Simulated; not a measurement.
Settings compared: Cs2Sc6Rh

input.yaml:

```yaml
crystal:
  lattice:
    - [3.99202239, 6.91438184, 0.0]
    - [-3.99202239, 6.91438184, 0.0]
    - [0.0, 0.0, 3.97019548]
  atoms:
    - { symbol: Sc, position: [0.242, 0.758, 0.0] }
    - { symbol: Sc, position: [0.758, 0.0, 0.0] }
    - { symbol: Sc, position: [0.0, 0.242, 0.0] }
    - { symbol: Sc, position: [0.6068, 0.3932, 0.5] }
    - { symbol: Sc, position: [0.3932, 0.0, 0.5] }
    - { symbol: Sc, position: [0.0, 0.6068, 0.5] }
    - { symbol: Rh, position: [0.0, 0.0, 0.5] }
    - { symbol: Cs, position: [0.3333, 0.3334, 0.0] }
    - { symbol: Cs, position: [0.6667, 0.6666, 0.0] }
  symmetry: { tolerance: 0.0003 }
kpoints:
  mp_grid: { grid: [3, 3, 5], shift: [0, 0, 0] }
magnetization:
  spin_polarized: false
scf:
  occupations: { method: fermi_dirac, width: 0.0436 }
hamiltonian:
  pseudopotentials: { kind: paw }
  xc: pbesol
basis:
  ecutwfc: 420
output:
  forces: true
  stress: true
  eigenvalues: true
```

Launch command:

```bash
dft run input.yaml --threads 1 --pin off --max-ram 2560MiB --backend cpu --events-out ev --progress --plain --runs-dir out
```

Origin of the cell: a known structure type with other elements, at an estimated volume, so it need not be a known compound.

Output of this run (shortened):

```
Warning: the atoms were moved onto the symmetric positions of the space group found under crystal.symmetry.tolerance 3.0e-4 (fractional; no operation is sought that the atoms, as they stand i […]
Pseudopotentials: kind: paw
Pseudopotential: Sc, paw, valence charge 11, recommended cutoff 420 eV (normal), Sc.paw
Pseudopotential: Rh, paw, valence charge 17, recommended cutoff 420 eV (normal), Rh.paw
Pseudopotential: Cs, paw, valence charge 9, recommended cutoff 420 eV (normal), Cs.paw
Functional definition: PBEsol
  exchange = pbesol_x
  correlation = pbesol_c
Crystal: 9 atoms, lattice volume = 219.174 Å³
Basis set: ecut = 420 eV, 4303 PW (Γ), exchange–correlation on 108×108×54 points (8 copies of the dense FFT grid, shifted against one another)
Bands: 61, of which v1, the nominal top of the filled ones, is band 51 counted from 1 (50 counted from 0)
Symmetry: 12 space group operations
Space group: P-62m (ITA 189), of the structure as read, at distance tolerance 1.8e-3 Å
k-points: 9 of 45 (time reversal used)
[… 9 lines left out …]
Initial density: superposition of atomic densities (neutral atoms: chi_scale 0, normalization atom), corrected by the library's trained network
Functional: x = pbesol(κ = 0.804, μ = 0.123457), c = pbesol(β = 0.046)
SCF iter   1: F=—  HF=-30174.508164 eV  Δρ=1.09e-2  dr2=9.53e-1
SCF iter   2: F=—  HF=-30174.404764 eV  Δρ=5.75e-3  dr2=3.08e-1
SCF iter   3: F=—  HF=-30174.359067 eV  Δρ=1.33e-3  dr2=7.50e-3
SCF iter   4: F=—  HF=-30174.357250 eV  Δρ=5.41e-4  dr2=1.30e-3
SCF iter   5: F=—  HF=-30174.357059 eV  Δρ=2.50e-4  dr2=2.40e-4
SCF iter   6: F=—  HF=-30174.357040 eV  Δρ=3.99e-5  dr2=1.26e-5
SCF iter   7: F=—  HF=-30174.357341 eV  Δρ=7.97e-6  dr2=2.15e-7
SCF iter   8: F=-30174.357341 eV  HF=-30174.357341 eV  Δρ=2.26e-6  dr2=1.28e-8
SCF 1 converged in 8 iterations: F = -30174.357341 eV  dr2 = 1.28e-8
SCF converged after 8 iterations
Free energy (F): -30174.357341 eV
Harris-Foulkes:  -30174.357341 eV  (|F-HF|=6.09e-9)
Internal energy: -30174.292106 eV  (E = F + TS)
E sigma→0 (E₀):  -30174.324723 eV
Entropy (-TS):   -0.065235 eV (-7.248 meV/atom)
Fermi energy:    11.085924 eV
--- Per-component energies (eV) ---
  E_band       = -1184.917712
  E_kinetic    = 2430.824040
  E_local      = -8477.794170  (includes V_loc(G=0)·N_el)
  E_nonlocal   = 932.247927
  E_hartree    = 3125.272488
  E_xc         = -1188.638237
  E_vxc        = -1305.804413  (∫ρ·V_xc dr)
  E_paw        = -19085.938394  (= ΣΔE_a)
  E_vpaw       = -1014.940192  (= ΣTr[D̂ρ^β])
  E_aug_tail   = 0.000875  (compensation charges beyond the density's cutoff)
  E_ewald      = -7911.605305
  E_core_change = 1.338670  (= ΣΔE_core)
  E_smearing   = -0.065235  (= −TS)
  Σ components = -30174.357341   (vs F -30174.357341, Δ=0.00e0)
--- Forces (eV/Å), atoms counted from 1 ---
  atom   1  Sc    -0.891967    -0.000000     0.000000
  atom   2  Sc     0.445983     0.772466     0.000000
[… 2 lines left out …]
  atom   5  Sc    -0.238906    -0.413798     0.000000
  atom   6  Sc    -0.238906     0.413798     0.000000
  atom   7  Rh     0.000000     0.000000     0.000000
  atom   8  Cs     0.000000    -0.000000     0.000000
  atom   9  Cs     0.000000     0.000000     0.000000
  max |Σ_I F_I| component: 1.45e-16 eV/Å
--- Stress (GPa, compression-positive) ---
        0.001516       0.000000       0.000000
        0.000000       0.001516       0.000000
        0.000000       0.000000      -5.156336
  P = ⅓ Tr σ = -1.7178 GPa (-17.178 kbar)
```

The same input was run again with these changes:

1. `kpoints.mp_grid.grid` [3, 3, 5] → [2, 2, 3]
2. `hamiltonian.dispersion` default → d3bjatm
3. `scf.mixing.algorithm` default → broyden; `scf.mixing.beta` default → 0.9; `basis.xc_grid` default → 1
4. `basis.ecutrho_ratio` default → 1; `scf.max_iter` default → 80

```tsv
run	end	SCF iterations	P (GPa)	max force component (eV/Å)	moment (μB)	ΔE(σ→0) (meV/atom)
base	converged	8	-1.72	0.892	–	0
1	converged	8	-1.63	0.969	–	-14.13
2	converged	8	-4.25	0.891	–	–
3	converged	9	-1.72	0.892	–	0.00
4	converged	9	0.12	1.029	–	-15.62
```

Energies are compared only where functional, datasets, charge and starting cell are the same.

Not properties of the system: run 1 (too coarse or loose: `kpoints.mp_grid.grid` = [2, 2, 3]), run 4 (a density cutoff below four times the waves').

Caveats of the base run: no moments, though an odd count or open d shells may carry them; the k mesh is coarse if the cell is a metal.

Run 4: the cutoff lies below the datasets' advice.

The base run took 14 s on 1 thread of Arm Neoverse V1, on a shared host, peak memory 0.46 GiB, from the program's own first density.
